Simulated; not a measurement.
# Is this LiBi3 stable against decomposition?

These are results of DFT PBE, scalar-relativistic, plane waves, PAW, not measurements. All cells share a 420 eV cutoff and Γ-centred k meshes spaced at most about 0.3 Å⁻¹ (about 0.25 or finer for metals, 2π included). No spin polarisation.

Formation energies are uncorrected and refer to the elements' standard structures at the same level.

These are static total energies at zero pressure. These runs have no spin–orbit coupling, which can matter for Bi.

The competitors are the elements and 2 reference phases of this chemical system (from databases or known types: Li3Bi, LiBi), relaxed at the same level; other known phases may be missing.

The candidate was reached from: 4-, 6-connected net of one element, guests in its cages.

```
Li Bi
1.0
     6.30648    0.00000    0.00000
     0.00000    6.30648    0.00000
     0.00000    0.00000    3.23791
Li Bi
1 3
Direct
  0.50000 0.50000 0.50000
  0.00000 0.00000 0.00000
  0.00000 0.50000 0.00000
  0.50000 0.00000 0.00000
```

Question: Into what would it decompose?

Answer: Its formation energy is -0.031 eV/atom. The lowest competing mixture at this composition is this:

| phase | space group | source | share of atoms | ΔE_f (eV/atom) |
| --- | --- | --- | --- | --- |
| Bi | - | element | 0.5000 | 0.000 |
| LiBi | P4/mmm (No. 123) | Materials Project | 0.5000 | -0.384 |

The mixture lies at -0.192 eV/atom, and the candidate lies 161 meV/atom above it (162 meV/atom from unrounded values). The candidate matches no cell in the subsets of the Crystallography Open Database and the Materials Project at hand. It is metastable at best. Whether it is a true minimum wasn't tested by phonons.
